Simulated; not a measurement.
**Which starts lead to the lowest Mo₆H cell?**

These are results of DFT PBE, scalar-relativistic, plane waves, PAW, not measurements. Each cell gets a short relaxation within its symmetry: 420 eV, a coarse mesh through Γ, smearing of 0.2 eV, at most 16 steps to 0.08 eV/Å and 0.8 GPa. No spin polarisation. Energies are free energies per atom, good to about 0.1 eV/atom between metallic cells, end volumes are rough, and groups of ends are read at 0.1 Å.

The candidates are structure types from databases with the species swapped, cells proposed by chemical analogy and random cells on Wyckoff sites, with guessed sizes.

```csv
#,made from,sites,V start (Å³/atom)
1,proposed by analogy (P-31m),H 1a; Mo 6k,14.1
2,TcF6 cell (I4/mmm),"H 2a; Mo 8i, 4e",22.0
3,random sites (F-43m),"H 4c; Mo 16e, 4d, 4a",16.4
4,random sites (P6/mmm),"H 1a; Mo 4h, 2e",17.8
5,random sites (P4/mmm),"H 1c; Mo 4j, 1a, 1d",17.7
6,Zn6Mo cell (Fm-3m),H 4a; Mo 24d,17.3
7,proposed by analogy (P-3m1),"H 1a; Mo 2d, 2d, 2c",14.1
8,MoF6 cell (Im-3m),H 2a; Mo 12e,22.0
9,random sites (P-6m2),"H 1e; Mo 3j, 3k",18.9
10,random sites (I4/mmm),"H 2a; Mo 8f, 4d",17.1
11,EuB6 cell (Pm-3m),H 1a; Mo 6f,15.8
12,random sites (P6/mmm),"H 1a; Mo 4h, 2c",17.1
13,random sites (P6/mmm),H 1b; Mo 6i,19.8
14,random sites (F-43m),"H 4c; Mo 16e, 4b, 4d",15.9
15,random sites (R-3m),"H 3b; Mo 6c, 9d, 3a",19.5
16,random sites (P4/mmm),"H 1b; Mo 2g, 4j",17.5
17,random sites (I4/mmm),"H 2b; Mo 8h, 4c",15.8
18,random sites (F-43m),"H 4c; Mo 16e, 4b, 4a",17.7
19,random sites (Pm-3m),"H 1a; Mo 3d, 3c",16.4
20,random sites (Pm-3m),H 1b; Mo 6e,18.6
21,LiC6 cell (P6/mmm),H 1a; Mo 6k,13.4
22,random sites (P6/mmm),H 1b; Mo 6l,19.2
23,random sites (Pm-3m),H 1a; Mo 6e,19.2
24,random sites (I4/mmm),"H 2a; Mo 8i, 4c",17.9
25,proposed by analogy (P-4m2),"H 1a; Mo 2g, 2g, 2g",14.1
26,proposed by analogy (P4/mmm),"H 1c; Mo 2h, 1a, 2g, 1d",14.1
```

Task: Which candidates end lowest after the short relaxation, and how do the others rank?

Result: The lowest end has space group P-4m2 (No. 115) and 14.0 Å³/atom; only candidate 25 reaches it. The lowest start before relaxing, candidate 25, is that one. 1 other end lies within 0.1 eV/atom of it, so the top isn't resolved yet.

| # | E start (eV/atom) | E end (eV/atom) | end group | V end (Å³/atom) | finished | same end as |
| --- | --- | --- | --- | --- | --- | --- |
| 25 | 0.04 | 0.00 | P-4m2 | 14.0 | yes | - |
| 26 | 0.06 | 0.02 | P4/mmm | 14.0 | yes | - |
| 7 | 0.24 | 0.21 | P-3m1 | 14.1 | yes | - |
| 15 | 2.50 | 0.25 | R-3m | 14.3 | yes | - |
| 1 | 0.28 | 0.26 | P-31m | 14.1 | yes | - |
| 14 | 0.70 | 0.46 | F-43m | 15.0 | yes | - |
| 3 | 0.55 | 0.46 | F-43m | 15.0 | yes | 14 |
| 6 | 0.97 | 0.89 | Fm-3m | 15.7 | yes | - |
| 2 | 1.55 | 0.93 | Im-3m | 16.1 | yes | - |
| 8 | 1.55 | 0.93 | Im-3m | 16.1 | yes | 2 |
| 4 | 1.42 | 0.99 | P6/mmm | 15.4 | yes | - |
| 17 | 1.39 | 1.03 | I4/mmm | 17.7 | yes | - |
| 12 | 2.64 | 1.13 | P6/mmm | 17.9 | yes | - |
| 13 | 2.23 | 1.24 | P6/mmm | 17.1 | yes | - |
| 21 | 14.94 | 1.33 | P6/mmm | 17.3 | stopped early | - |
| 22 | 11.05 | 1.35 | P6/mmm | 15.8 | stopped early | - |
| 9 | 2.87 | 1.36 | P-6m2 | 18.5 | yes | - |
| 19 | 1.38 | 1.37 | Pm-3m | 17.0 | yes | - |
| 5 | 2.14 | 1.46 | P4/mmm | 18.8 | yes | - |
| 10 | 1.71 | 1.49 | I4/mmm | 17.8 | yes | - |
| 16 | 3.92 | 1.56 | P4/mmm | 28.2 | yes | - |
| 24 | 5.73 | 2.09 | I4/mmm | 22.5 | yes | - |
| 23 | 6.81 | 2.43 | Pm-3m | 32.1 | yes | - |
| 20 | 6.28 | 2.59 | Pm-3m | 33.2 | yes | - |
| 11 | 8.25 | 2.62 | Pm-3m | 31.0 | stopped early | 20 |
| 18 | 3.30 | 2.62 | F-43m | 23.6 | yes | - |

Energies count from the lowest end; groups are read at 0.1 Å. Cells stopped early, at the step cap or the time limit, are upper bounds. Ends are matched loosely, so a merged end can be a slightly distorted copy, and ends listed apart can be strained forms of one structure.

With hydrogen, zero-point motion can shift such differences by 10 meV/atom or more. The runs shown took about 20 CPU minutes on Intel(R) Xeon(R) Processor @ 2.70GHz, a shared host. Some candidate types were left out of the draw beforehand, so a known form may be missing.
